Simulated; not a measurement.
Consider the following.

HfO2:
```xyz
3
Lattice="3.1972 0.0000 0.0000 -1.5986 2.7688 0.0000 0.0000 0.0000 4.5738" Properties=species:S:1:pos:R:3 pbc="T T T"
Hf     0.0000     0.0000     0.0000
O      0.0000     1.8459     0.9546
O      1.5986     0.9229     3.6192
```

This is the LDA-relaxed structure.

Q: All from plane-wave PAW LDA, unless another level is named. Estimate the static dielectric constant ε0 (ions relaxed, cell fixed).

A: 25.2 (xx = yy), 4.17 (zz).

Q: Predict the Born charges (a third of the trace).

A: Hf +4.93, O -2.47 e.

Q: What about the electronic dielectric constant ε∞ (DFPT)?

A: 4.91 (xx = yy), 2.73 (zz).

Space group P-3m1 (CdI2 type). A made-up cell: these elements were put on the sites of a structure type; neither database checked (COD, Materials Project) lists it. It is not the phase usual at ambient conditions (monoclinic, space group No. 14). Symmetry was held in the LDA relaxation; phonons on a q-mesh show no instability. The run is not spin-polarised. A crystal of weakly bound layers computed without a dispersion correction: the cell and the soft elastic constants depend strongly on that. Scalar-relativistic: spin–orbit coupling is off unless named, which matters more the heavier the elements.

Potentials: the earlier of the program's two PAW sets. The files were generated under PBE; for other functionals the program regenerates the frozen cores, and for LDA and PBEsol the local potential too.
